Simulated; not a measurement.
A run. Input:

Input:
```yaml
crystal:
  lattice:
    - [2.7086547999, 0.0, 0.0]
    - [-1.3543274, 2.3457638668, 0.0]
    - [0.0, 0.0, 8.7005749251]
  atoms:
    - { symbol: Ru, position: [0.0, 0.0, 0.0] }
    - { symbol: Ru, position: [0.6666666667, 0.3333333333, 0.25] }
    - { symbol: Ru, position: [0.0, 0.0, 0.5] }
    - { symbol: Ru, position: [0.3333333333, 0.6666666667, 0.75] }
kpoints:
  mp_grid: { grid: [17, 17, 5] }
basis: { xc_grid: 2 }
hamiltonian:
  xc: pbe
  pseudopotentials: { kind: paw }
scf:
  occupations: { method: gaussian, width: 0.1 }
relax:
  f_tol: 0.01
  max_steps: 60
  cell: { stress_tol: 0.015 }
output: { eigenvalues: true }
```

Output (shortened):

```
Pseudopotential: Ru, paw, valence charge 16
Functional definition: PBE
Crystal: 4 atoms, lattice volume = 55.282 Å³
Basis set: ecut = 420 eV, 1091 PW (Γ), exchange–correlation on 40×40×120 points (8 copies of the dense FFT grid, shifted against one another)
Bands: 39, of which v1, the nominal top of the filled ones, is band 32 counted from 1 (31 counted from 0)
Symmetry: 24 space group operations
Space group: P63/mmc (ITA 194), of the structure as read, at distance tolerance 3.8e-5 Å
k-points: 99 of 1445
SCF iter   1: F=—  HF=-23514.424266 eV  |F-HF|=—  |Δ(HF+E_count)|=         —  Δρ=8.67e-3  dr2=1.25e-2  ethr=1.77e-3  ⟨swp⟩=5.2  Hψ=12865  notcnv=0
preconditioner: auto → Kerker (q_TF=auto, 2.796 Å⁻¹)
SCF iter   2: F=—  HF=-23514.427733 eV  |F-HF|=—  |Δ(HF+E_count)|=   3.47e-3  Δρ=4.81e-3  dr2=3.90e-3  ethr=1.95e-5  ⟨swp⟩=2.1  Hψ=7117  notcnv=0
SCF iter   3: F=—  HF=-23514.428660 eV  |F-HF|=—  |Δ(HF+E_count)|=   9.26e-4  Δρ=3.80e-4  dr2=3.88e-5  ethr=6.10e-6  ⟨swp⟩=2.4  Hψ=5364  notcnv=0
SCF iter   4: F=—  HF=-23514.428720 eV  |F-HF|=—  |Δ(HF+E_count)|=   6.07e-5  Δρ=8.72e-5  dr2=3.49e-6  ethr=6.06e-8  ⟨swp⟩=2.2  Hψ=6214  notcnv=0
SCF iter   5: F=—  HF=-23514.428720 eV  |F-HF|=—  |Δ(HF+E_count)|=   5.52e-7  Δρ=2.39e-5  dr2=1.87e-7  ethr=5.45e-9  ⟨swp⟩=2.0  Hψ=5133  notcnv=0
SCF iter   6: F=-23514.428720 eV  HF=-23514.428720 eV  |F-HF|=1.75e-9  |Δ(HF+E_count)|=   1.64e-8  Δρ=6.31e-6  dr2=1.33e-8  ethr=1.56e-10  ⟨swp⟩=6.1  Hψ=14554  notcnv=0
SCF 1 converged in 6 iterations: F = -23514.428720 eV  dr2 = 1.33e-8
relax step   1: F+E_penalty+E_count = -23514.42871978 eV  Δ(F+E_penalty+E_count) = +0.000e0 eV  max|allowed force component| = 3.180e-17 eV/Å  Δτ_max = 0.0000 Å  P = +0.037 GPa  Ω = 55.282 Å³  (6 SCF iters, dr2 threshold 1.00e-7 eV, accepted)
Crystal: 4 atoms, lattice volume = 55.297 Å³
iter 1 solved again at ethr=3.41e-10 eV; its pass at ethr=3.10e-3 eV (dr2=2.18e-7 eV) is discarded
SCF iter   1: F=—  HF=-23514.428651 eV  |F-HF|=—  |Δ(HF+E_count)|=         —  Δρ=2.12e-5  dr2=2.35e-7  ethr=3.41e-10  ⟨swp⟩=2.2  Hψ=16141  notcnv=0
preconditioner: auto → Kerker (q_TF=auto, 2.796 Å⁻¹)
SCF iter   2: F=—  HF=-23514.428713 eV  |F-HF|=—  |Δ(HF+E_count)|=   6.19e-5  Δρ=1.21e-5  dr2=6.82e-8  ethr=3.41e-10  ⟨swp⟩=2.1  Hψ=6467  notcnv=0
iter 3 did not close the SCF: its close was put off for the readings that it lacked (scf_convergence_deferred on its scf_iter line)
SCF iter   3: F=-23514.428713 eV  HF=-23514.428713 eV  |F-HF|=5.82e-11  |Δ(HF+E_count)|=   8.80e-9  Δρ=2.34e-6  dr2=1.66e-9  ethr=1.07e-10  ⟨swp⟩=2.0  Hψ=5400  notcnv=0
iter 4 did not close the SCF: its close was put off for the readings that it lacked (scf_convergence_deferred on its scf_iter line)
SCF iter   4: F=-23514.428713 eV  HF=-23514.428713 eV  |F-HF|=7.28e-12  |Δ(HF+E_count)|=  1.46e-10  Δρ=4.26e-7  dr2=8.20e-11  ethr=2.60e-12  ⟨swp⟩=2.0  Hψ=6497  notcnv=0
iter 5 did not close the SCF: its close was put off for the readings that it lacked (scf_convergence_deferred on its scf_iter line)
SCF iter   5: F=-23514.428713 eV  HF=-23514.428713 eV  |F-HF|=0.00e0  |Δ(HF+E_count)|=    0.00e0  Δρ=1.24e-7  dr2=5.74e-12  ethr=1.00e-12  ⟨swp⟩=1.0  Hψ=3861  notcnv=0
iter 6 did not close the SCF: its close was put off for the readings that it lacked (scf_convergence_deferred on its scf_iter line)
SCF iter   6: F=-23514.428713 eV  HF=-23514.428713 eV  |F-HF|=0.00e0  |Δ(HF+E_count)|=    0.00e0  Δρ=2.87e-8  dr2=2.64e-13  ethr=1.00e-12  ⟨swp⟩=1.0  Hψ=3861  notcnv=0
SCF iter   7: F=-23514.428713 eV  HF=-23514.428713 eV  |F-HF|=3.64e-12  |Δ(HF+E_count)|=  3.64e-12  Δρ=5.42e-9  dr2=1.07e-14  ethr=1.00e-12  ⟨swp⟩=1.9  Hψ=8405  notcnv=0
SCF 2 converged in 7 iterations: F = -23514.428713 eV  dr2 = 1.07e-14
relax step   2: F+E_penalty+E_count = -23514.42871318 eV  Δ(F+E_penalty+E_count) = +6.598e-6 eV  max|allowed force component| = 2.429e-17 eV/Å  Δτ_max = 0.0000 Å  P = -0.044 GPa  Ω = 55.297 Å³  energy of the carried Pulay correction = -6.304e-6 eV  (7 SCF …
Crystal: 4 atoms, lattice volume = 55.289 Å³
iter 1 solved again at ethr=8.18e-11 eV; its pass at ethr=3.10e-3 eV (dr2=5.23e-8 eV) is discarded
SCF iter   1: F=—  HF=-23514.428656 eV  |F-HF|=—  |Δ(HF+E_count)|=         —  Δρ=1.12e-5  dr2=5.64e-8  ethr=8.18e-11  ⟨swp⟩=2.7  Hψ=17539  notcnv=0
preconditioner: auto → Kerker (q_TF=auto, 2.796 Å⁻¹)
SCF iter   2: F=—  HF=-23514.428718 eV  |F-HF|=—  |Δ(HF+E_count)|=   6.19e-5  Δρ=6.30e-6  dr2=1.51e-8  ethr=8.18e-11  ⟨swp⟩=2.2  Hψ=6493  notcnv=0
SCF iter   3: F=—  HF=-23514.428718 eV  |F-HF|=—  |Δ(HF+E_count)|=  9.90e-10  Δρ=1.24e-6  dr2=3.73e-10  ethr=2.36e-11  ⟨swp⟩=2.0  Hψ=5366  notcnv=0
SCF iter   4: F=—  HF=-23514.428718 eV  |F-HF|=—  |Δ(HF+E_count)|=  3.64e-12  Δρ=1.74e-7  dr2=9.89e-12  ethr=1.00e-12  ⟨swp⟩=1.0  Hψ=3861  notcnv=0
iter 5 did not close the SCF: its close was put off for the readings that it lacked (scf_convergence_deferred on its scf_iter line)
SCF iter   5: F=-23514.428718 eV  HF=-23514.428718 eV  |F-HF|=0.00e0  |Δ(HF+E_count)|=  3.64e-12  Δρ=6.12e-8  dr2=1.24e-12  ethr=1.00e-12  ⟨swp⟩=1.0  Hψ=3861  notcnv=0
iter 6 did not close the SCF: its close was put off for the readings that it lacked (scf_convergence_deferred on its scf_iter line)
SCF iter   6: F=-23514.428718 eV  HF=-23514.428718 eV  |F-HF|=0.00e0  |Δ(HF+E_count)|=    0.00e0  Δρ=1.18e-8  dr2=3.53e-14  ethr=1.00e-12  ⟨swp⟩=1.0  Hψ=3861  notcnv=0
iter 7 did not close the SCF: its close was put off for the readings that it lacked (scf_convergence_deferred on its scf_iter line)
SCF iter   7: F=-23514.428718 eV  HF=-23514.428718 eV  |F-HF|=0.00e0  |Δ(HF+E_count)|=    0.00e0  Δρ=5.03e-9  dr2=7.92e-15  ethr=1.00e-12  ⟨swp⟩=1.0  Hψ=3861  notcnv=0
iter 8 did not close the SCF: its close was put off for the readings that it lacked (scf_convergence_deferred on its scf_iter line)
SCF iter   8: F=-23514.428718 eV  HF=-23514.428718 eV  |F-HF|=3.64e-12  |Δ(HF+E_count)|=    0.00e0  Δρ=1.43e-9  dr2=2.69e-16  ethr=1.00e-12  ⟨swp⟩=1.0  Hψ=3861  notcnv=0
SCF iter   9: F=-23514.428718 eV  HF=-23514.428718 eV  |F-HF|=3.64e-12  |Δ(HF+E_count)|=  3.64e-12  Δρ=5.15e-10  dr2=1.90e-17  ethr=1.00e-12  ⟨swp⟩=2.0  Hψ=9895  notcnv=0
SCF 3 converged in 9 iterations: F = -23514.428718 eV  dr2 = 1.90e-17
relax step   3: F+E_penalty+E_count = -23514.42871770 eV  Δ(F+E_penalty+E_count) = +2.074e-6 eV  max|allowed force component| = 1.388e-17 eV/Å  Δτ_max = 0.0000 Å  P = +0.000 GPa  Ω = 55.289 Å³  energy of the carried Pulay correction = -2.887e-6 eV  (9 SCF iters, accepted)
Crystal: 4 atoms, lattice volume = 55.289 Å³
iter 1 solved again at ethr=2.15e-8 eV; its pass at ethr=3.10e-3 eV (dr2=1.38e-5 eV) is discarded
SCF iter   1: F=—  HF=-23514.428657 eV  |F-HF|=—  |Δ(HF+E_count)|=         —  Δρ=1.31e-6  dr2=3.26e-10  ethr=2.15e-8  ⟨swp⟩=3.2  Hψ=24050  notcnv=0
preconditioner: auto → Kerker (q_TF=auto, 2.796 Å⁻¹)
SCF iter   2: F=—  HF=-23514.428719 eV  |F-HF|=—  |Δ(HF+E_count)|=   6.27e-5  Δρ=6.73e-7  dr2=8.56e-11  ethr=1.00e-12  ⟨swp⟩=3.1  Hψ=10260  notcnv=0
SCF iter   3: F=—  HF=-23514.428719 eV  |F-HF|=—  |Δ(HF+E_count)|=  7.28e-12  Δρ=4.53e-7  dr2=3.65e-11  ethr=1.00e-12  ⟨swp⟩=1.0  Hψ=3861  notcnv=0
iter 4 did not close the SCF: its close was put off for the readings that it lacked (scf_convergence_deferred on its scf_iter line)
SCF iter   4: F=-23514.428719 eV  HF=-23514.428719 eV  |F-HF|=0.00e0  |Δ(HF+E_count)|=  7.28e-12  Δρ=6.33e-8  dr2=5.98e-13  ethr=1.00e-12  ⟨swp⟩=1.0  Hψ=3861  notcnv=0
iter 5 did not close the SCF: its close was put off for the readings that it lacked (scf_convergence_deferred on its scf_iter line)
SCF iter   5: F=-23514.428719 eV  HF=-23514.428719 eV  |F-HF|=7.28e-12  |Δ(HF+E_count)|=    0.00e0  Δρ=2.59e-8  dr2=1.61e-13  ethr=1.00e-12  ⟨swp⟩=1.0  Hψ=3861  notcnv=0
iter 6 did not close the SCF: its close was put off for the readings that it lacked (scf_convergence_deferred on its scf_iter line)
SCF iter   6: F=-23514.428719 eV  HF=-23514.428719 eV  |F-HF|=0.00e0  |Δ(HF+E_count)|=    0.00e0  Δρ=2.83e-8  dr2=1.37e-13  ethr=1.00e-12  ⟨swp⟩=1.0  Hψ=3861  notcnv=0
iter 7 did not close the SCF: its close was put off for the readings that it lacked (scf_convergence_deferred on its scf_iter line)
SCF iter   7: F=-23514.428719 eV  HF=-23514.428719 eV  |F-HF|=3.64e-12  |Δ(HF+E_count)|=  3.64e-12  Δρ=1.70e-8  dr2=5.15e-14  ethr=1.00e-12  ⟨swp⟩=1.0  Hψ=3861  notcnv=0
SCF iter   8: F=-23514.428719 eV  HF=-23514.428719 eV  |F-HF|=3.64e-12  |Δ(HF+E_count)|=  3.64e-12  Δρ=5.89e-9  dr2=6.14e-15  ethr=1.00e-12  ⟨swp⟩=2.0  Hψ=11308  notcnv=0
SCF 4 converged in 8 iterations: F = -23514.428719 eV  dr2 = 6.14e-15
relax step   4: F+E_penalty+E_count = -23514.42871947 eV  Δ(F+E_penalty+E_count) = -1.765e-6 eV  max|allowed force component| = 2.197e-17 eV/Å  Δτ_max = 0.0000 Å  P = +0.000 GPa  Ω = 55.289 Å³  stress off target by 1.07e-4 GPa  SCF on the basis re-selected at …
basis re-selected at this cell: Δ(F+E_penalty+E_count) = -1.765e-6 eV, ΔP =  0.000 GPa vs the last step
the relaxation is at rest under the 24 symmetry operations that the run kept from its start: a minimum is not shown …
SCF converged after 8 iterations
Stability not checked: this state was not tested for a lower state beside it, because too few of the mixer's solves of this state at the end of the SCF gave a …
Free energy (F): -23514.428719 eV
Harris-Foulkes:  -23514.428719 eV  (|F-HF|=3.64e-12)
Internal energy: -23514.400382 eV  (E = F + TS)
E sigma→0 (E₀):  -23514.414551 eV
Entropy (-TS):   -0.028338 eV (-7.084 meV/atom)
Fermi energy:    22.963313 eV
--- Per-component energies (eV) ---
  E_band       = -240.516878
  E_kinetic    = 2055.151084
  E_local      = -5104.445510  (includes V_loc(G=0)·N_el)
  E_nonlocal   = 1372.138009
  E_hartree    = 1639.681709
  E_xc         = -761.745758
  E_vxc        = -956.306047  (∫ρ·V_xc dr)
  E_paw        = -13842.762840  (= ΣΔE_a)
  E_vpaw       = -886.417064  (= ΣTr[D̂ρ^β])
  E_aug_tail   = -0.000763  (compensation charges beyond the density's cutoff)
  E_ewald      = -8872.416311
  E_smearing   = -0.028338  (= −TS)
  E_closure    = 0.000000  (closes the sum)
  Σ components = -23514.428719   (vs F -23514.428719, Δ=0.00e0)
  [band-id]    e_kinetic+e_local+e_nonlocal+2·e_hartree+e_vxc+e_vpaw+e_augmentation_tail = -240.516874   (vs E_band -240.516878, Δ=4.40e-6)
--- Forces (eV/Å), atoms counted from 1 ---
  atom   1  Ru     0.00000000     0.00000000     0.00000000
  atom   2  Ru     0.00000000     0.00000000     0.00000000
  atom   3  Ru     0.00000000     0.00000000     0.00000000
  atom   4  Ru     0.00000000     0.00000000     0.00000000
  max |Σ_I F_I| component: 4.63e-18 eV/Å
--- Stress (GPa, compression-positive) ---
        0.000107       0.000000       0.000000
        0.000000       0.000107       0.000000
        0.000000       0.000000       0.000000
  P = ⅓ Tr σ = 0.0001 GPa (0.001 kbar)
--- Band table (eV; the first three rows and the last of 99) ---
  k-point 0: bands = ["-50.0719", "-49.9979", "-49.9643", "-49.8889", "-20.5098", "-20.0230", "-19.9709", "-19.6309", "-19.6309", "-19.5668", "-19.5668", "-19.5453", "-19.5453", "-19.4803", "-19.4803", "-19.4609", "15.1313", "16.9739", "17.0054", "17.0105", …
  k-point 1: bands = ["-50.0676", "-50.0135", "-49.9485", "-49.8933", "-20.4852", "-20.1596", "-19.8321", "-19.6274", "-19.6274", "-19.5814", "-19.5814", "-19.5306", "-19.5306", "-19.4876", "-19.4840", "-19.4840", "15.2392", "16.5664", "17.0050", "17.1984", …
  k-point 2: bands = ["-50.0553", "-50.0363", "-49.9254", "-49.9060", "-20.4138", "-20.3017", "-19.6842", "-19.6170", "-19.6170", "-19.6010", "-19.6010", "-19.5649", "-19.5108", "-19.5108", "-19.4945", "-19.4945", "15.5510", "16.0246", "17.0870", "17.1804", …
  k-point 98: bands = ["-49.8813", "-49.8810", "-49.8464", "-49.8461", "-20.2662", "-20.2651", "-20.2332", "-20.1863", "-20.0893", "-20.0729", "-20.0048", "-19.9759", "-19.7898", "-19.7311", "-19.6999", "-19.6959", "17.9043", "17.9306", "18.5587", "18.6271", …
--- Relaxed structure (3 steps of the walk, 2 accepted, 1 SCFs on fresh bases) ---
  F+E_penalty+E_count = -23514.42871947 eV   max|allowed force component| = 2.197e-17 eV/Å   (the final SCF, on the basis selected at the relaxed cell)
  cell:  # Å, volume = 55.2890 Å³
    - [2.708788442773204, 2.8868898107980012e-11, 0.0]
    - [-1.3543942214116034, 2.3458796049048503, 0.0]
    - [0.0, 0.0, 8.700769883809267]
  atoms:
    - { symbol: Ru, position: [0.0, 0.0, 2.0590230357872116e-84] }
    - { symbol: Ru, position: [0.6666666666666667, 0.3333333333333333, 0.25] }
    - { symbol: Ru, position: [0.0, 0.0, 0.5] }
    - { symbol: Ru, position: [0.33333333333333337, 0.6666666666666669, 0.7500000000000001] }
```

Cost: about 50 core-seconds (a rough figure) on shared cores.

Space group P6_3/mmc (dhcp (α-La type)). The start of the workflow was typed in or built on a structure type. Its sites differ from those of the usual phase in this space group: another stacking or structure type. The cell was relaxed with PBE under the symmetry of its start; whether a distortion lowers the energy is not shown. No spin polarisation was allowed. Spin–orbit coupling is left out wherever it is not named.

Potentials: the later of the program's two PAW sets.

The program is a plane-wave DFT code.
